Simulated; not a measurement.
Data:

Yb:
```cif
data_Yb4
_chemical_formula_sum 'Yb4'
_space_group_name_H-M_alt 'Fm-3m'
_space_group_IT_number 225
_space_group_name_Hall '-F 4 2 3'
_cell_length_a 5.19910
_cell_length_b 5.19910
_cell_length_c 5.19910
_cell_angle_alpha 90.000
_cell_angle_beta 90.000
_cell_angle_gamma 90.000
loop_
_atom_site_label
_atom_site_type_symbol
_atom_site_symmetry_multiplicity
_atom_site_Wyckoff_symbol
_atom_site_fract_x
_atom_site_fract_y
_atom_site_fract_z
_atom_site_occupancy
Yb1 Yb 4 a 0.00000 0.00000 0.00000 1
```
(The calculation used a cell of 1 atom; values per cell refer to that cell.)

This is the r²SCAN-relaxed structure.

All from r²SCAN (plane waves, PAW), unless another level is named. Predict the gap with spin–orbit coupling.

about 0.08 eV on the mesh and path. This doesn't establish a true gap: the k-mesh is only 10×10×10, bands may still meet between the sampled points, and the run is classed as metallic. Real fcc Yb is a metal at ambient pressure, with a larger measured lattice constant (5.49 Å) than this relaxed cell.

What about the density of states at the Fermi level without spin–orbit coupling?

0.41 states/eV per atom (mean over ±0.08 eV).

The r²SCAN relaxation kept the symmetry of its start. The workflow began spin-polarised and lost its moments. The volume moved by -15 % from the start of the relaxation. The 4f shell is in the valence. No Hubbard U is applied. Spin–orbit coupling is left out wherever it is not named.

Potentials: the later of the program's two PAW sets.
